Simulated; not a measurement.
B$_{2}$CO:
```cif
data_CB2O
_chemical_formula_sum 'B2 C1 O1'
_space_group_name_H-M_alt 'P 1'
_space_group_IT_number 1
_cell_length_a 2.64472
_cell_length_b 2.64472
_cell_length_c 3.65108
_cell_angle_alpha 90.000
_cell_angle_beta 90.000
_cell_angle_gamma 90.000
loop_
_space_group_symop_operation_xyz
  'x, y, z'
loop_
_atom_site_label
_atom_site_type_symbol
_atom_site_fract_x
_atom_site_fract_y
_atom_site_fract_z
_atom_site_occupancy
B1 B 0.00000 0.50000 0.22936 1
B2 B 0.50000 0.00000 0.77064 1
C1 C 0.00000 0.00000 0.00000 1
O1 O 0.50000 0.50000 0.50000 1
```

Relaxed with PBEsol.

### Question
Decompose the optical modes at the zone centre into irreducible representations, and say which are infrared and Raman allowed.

### Answer
Point group -42m: Γ_opt = A1 + 2B2 + 3E. Infrared: B2, E. Raman: A1, B2, E.

### Question
Assign frequencies (DFPT, plane-wave PAW PBEsol; without the LO–TO term).

### Answer
E 386, E 618, B2 720, A1 1009, B2 1053, E 1202 cm⁻¹.

Subscripts of B labels follow the axes of the standard setting.

Space group P-4m2. The start of the workflow was typed in or built on a structure type; neither database checked (COD, Materials Project) lists it. Whether it is the stable phase at ambient conditions was not checked. Symmetry was held in the PBEsol relaxation; its stability against distortions is not shown here.

Potentials: the earlier of the program's two PAW sets. The files were generated under PBE; for other functionals the program regenerates the frozen cores, and for LDA and PBEsol the local potential too.
